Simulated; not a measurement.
SnC (zinc blende, F-43m), PBEsol in a plane-wave PAW code. The conduction-band minimum lies at Γ, with 1 equivalent valley. Second derivatives d²E/dk² of the lowest band at one valley (eV·Å²), along Cartesian directions:

```json
[
 {"direction": "[100]", "d²E/dk²": "98.47"},
 {"direction": "[010]", "d²E/dk²": "98.47"},
 {"direction": "[001]", "d²E/dk²": "98.47"},
 {"direction": "[110]", "d²E/dk²": "98.37"},
 {"direction": "[101]", "d²E/dk²": "98.37"},
 {"direction": "[011]", "d²E/dk²": "98.37"}
]
```

Find the principal effective masses, the density-of-states mass and the conductivity mass.

Off-diagonal terms follow from H_xy = H[110] − (H_xx + H_yy)/2, and m*/mₑ = 7.620 eV·Å² over each eigenvalue: 0.077, 0.077, 0.078. One valley's DOS mass (m₁m₂m₃)^(1/3) = 0.077, conductivity mass 3/(Σ 1/mᵢ) = 0.077 mₑ.

What effective density of states Nc follows at 300 K for parabolic valleys?

Nc = 2.509e19 × 1 × (0.077)^(3/2) ≈ 5.4e17 cm⁻³.

The start of the workflow was typed in or built on a structure type; neither database checked (COD, Materials Project) lists it. Its standing as an ambient phase is unchecked. The cell was relaxed with PBEsol under the symmetry of its start; of distortions, only those at the zone centre were tested. Its formation energy is positive at this level, so the cell may be metastable or incomplete. Scalar-relativistic: spin–orbit coupling is off unless named, which matters more the heavier the elements.

Potentials: the earlier of the program's two PAW sets. The files were generated under PBE; for other functionals the program regenerates the frozen cores, and for LDA and PBEsol the local potential too.

Edges and masses are those of Kohn–Sham bands, whose gap is no quasiparticle gap.
